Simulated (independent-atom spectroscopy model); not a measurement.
**X-ray reflectivity of V / Si**

Calculated: specular X-ray reflectivity by Parratt recursion with Névot-Croce roughness and Henke factors; no beam divergence or background; θ is the grazing angle of incidence, not 2θ. Photon energy 17479.3 eV; layers from the top.

| layer | density (g/cm³) | thickness (nm) | roughness of its top (nm) |
| --- | --- | --- | --- |
| V | 5.45 | 13.3 | 0.51 |
| Si | 2.33 | substrate | 0.42 |

| θ (°) | log₁₀ R |
| --- | --- |
| 0.08 | -0.01 |
| 0.11 | -0.04 |
| 0.14 | -0.16 |
| 0.17 | -0.56 |
| 0.2 | -1.68 |
| 0.23 | -1.98 |
| 0.26 | -1.72 |
| 0.29 | -1.98 |
| 0.32 | -2.71 |
| 0.35 | -3.25 |
| 0.38 | -2.70 |
| 0.41 | -2.68 |
| 0.44 | -3.01 |
| 0.47 | -3.85 |
| 0.5 | -3.83 |
| 0.53 | -3.38 |
| 0.56 | -3.39 |
| 0.59 | -3.75 |
| 0.62 | -4.67 |
| 0.65 | -4.42 |
| 0.68 | -3.99 |
| 0.71 | -4.00 |
| 0.74 | -4.37 |
| 0.77 | -5.37 |
| 0.8 | -5.00 |
| 0.83 | -4.55 |
| 0.86 | -4.56 |
| 0.89 | -4.93 |
| 0.92 | -6.01 |
| 0.95 | -5.60 |
| 0.98 | -5.11 |
| 1.01 | -5.10 |
| 1.04 | -5.46 |
| 1.07 | -6.59 |
| 1.1 | -6.21 |
| 1.13 | -5.66 |
| 1.16 | -5.64 |
| 1.19 | -5.98 |
| 1.22 | -7.09 |
| 1.25 | -6.84 |
| 1.28 | -6.23 |
| 1.31 | -6.19 |
| 1.34 | -6.51 |
| 1.37 | -7.50 |
| 1.4 | -7.46 |
| 1.43 | -6.81 |
| 1.46 | -6.75 |
| 1.49 | -7.04 |
| 1.52 | -7.90 |
| 1.55 | -8.06 |
| 1.58 | -7.40 |
| 1.61 | -7.33 |
| 1.64 | -7.59 |
| 1.67 | -8.31 |
| 1.7 | -8.59 |
| 1.73 | -8.01 |
| 1.76 | -7.92 |
| 1.79 | -8.15 |
| 1.82 | -8.75 |

The reflectivity stays below one half from 0.17° on. Away from its ends the grid shows 11 minima deeper than 0.02 in log₁₀ R, and log₁₀ R is -8.8 at 1.82°.
